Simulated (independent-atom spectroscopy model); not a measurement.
# X-ray reflectivity of WO₃ / Si

Model calculation of the specular X-ray reflectivity by Parratt recursion with Névot-Croce roughness and Henke factors; no beam divergence or background; θ is the grazing angle of incidence, not 2θ. Photon energy 6930.3 eV; layers from the top.

| layer | density (g/cm³) | thickness (nm) | roughness of its top (nm) |
| --- | --- | --- | --- |
| WO₃ | 6.93 | 11.3 | 0.6 |
| Si | 2.33 | substrate | 0.47 |

| θ (°) | log₁₀ R |
| --- | --- |
| 0.1 | -0.02 |
| 0.15 | -0.03 |
| 0.2 | -0.04 |
| 0.25 | -0.06 |
| 0.3 | -0.12 |
| 0.35 | -0.20 |
| 0.4 | -0.34 |
| 0.45 | -0.59 |
| 0.5 | -0.99 |
| 0.55 | -1.61 |
| 0.6 | -2.41 |
| 0.65 | -2.21 |
| 0.7 | -1.96 |
| 0.75 | -1.92 |
| 0.8 | -2.03 |
| 0.85 | -2.25 |
| 0.9 | -2.62 |
| 0.95 | -3.20 |
| 1 | -3.73 |
| 1.05 | -3.30 |
| 1.1 | -3.01 |
| 1.15 | -2.92 |
| 1.2 | -2.95 |
| 1.25 | -3.10 |
| 1.3 | -3.37 |
| 1.35 | -3.81 |
| 1.4 | -4.57 |
| 1.45 | -4.54 |
| 1.5 | -4.02 |
| 1.55 | -3.79 |
| 1.6 | -3.73 |
| 1.65 | -3.78 |
| 1.7 | -3.95 |
| 1.75 | -4.25 |
| 1.8 | -4.77 |
| 1.85 | -5.86 |
| 1.9 | -5.27 |
| 1.95 | -4.73 |
| 2 | -4.53 |
| 2.05 | -4.47 |
| 2.1 | -4.54 |
| 2.15 | -4.72 |
| 2.2 | -5.04 |
| 2.25 | -5.61 |
| 2.3 | -7.60 |
| 2.35 | -5.97 |
| 2.4 | -5.45 |
| 2.45 | -5.25 |
| 2.5 | -5.21 |
| 2.55 | -5.28 |

The reflectivity stays below one half from 0.4° on. Away from its ends the grid shows 5 minima deeper than 0.02 in log₁₀ R, and log₁₀ R is -5.3 at 2.55°.
